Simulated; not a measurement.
Each is relaxed and computed with an electronic-structure code at the PBE level (PAW). Which is the only metal?
A. Zr2Ge, P6_3/mmc (Ge on 2c, Zr on 2a, Zr on 2d)
B. GeS, P4/nmm (Ge on 2c, S on 2a)
C. ZrSe2, R3m (Zr on 3a, Se on 3a, Se on 3a)
D. TlBr, P6_3/mmc (Tl on 2c, Br on 2d)

A, Zr2Ge, P6_3/mmc (Ge on 2c, Zr on 2a, Zr on 2d). Zr2Ge: metal; GeS: gap 0.53 eV (indirect); ZrSe2: gap 0.47 eV (indirect); TlBr: gap 3.09 eV (direct). Constructed cells (a structure type filled with these elements, in neither database checked): Zr2Ge, P6_3/mmc (Ge on 2c, Zr on 2a, Zr on 2d); GeS, P4/nmm (Ge on 2c, S on 2a); ZrSe2, R3m (Zr on 3a, Se on 3a, Se on 3a); TlBr, P6_3/mmc (Tl on 2c, Br on 2d). Weakly bound layers, chains or molecules computed without a dispersion correction, so cells and soft constants are ill determined: GeS, P4/nmm (Ge on 2c, S on 2a); ZrSe2, R3m (Zr on 3a, Se on 3a, Se on 3a). All cells were relaxed under the symmetry of their starts (and spin orders); stability against distortions was not tested throughout. Rows with no word on spin ran without spin polarisation. Scalar-relativistic: spin–orbit coupling is off unless named, which matters more the heavier the elements.

Potentials: the later of the program's two PAW sets.
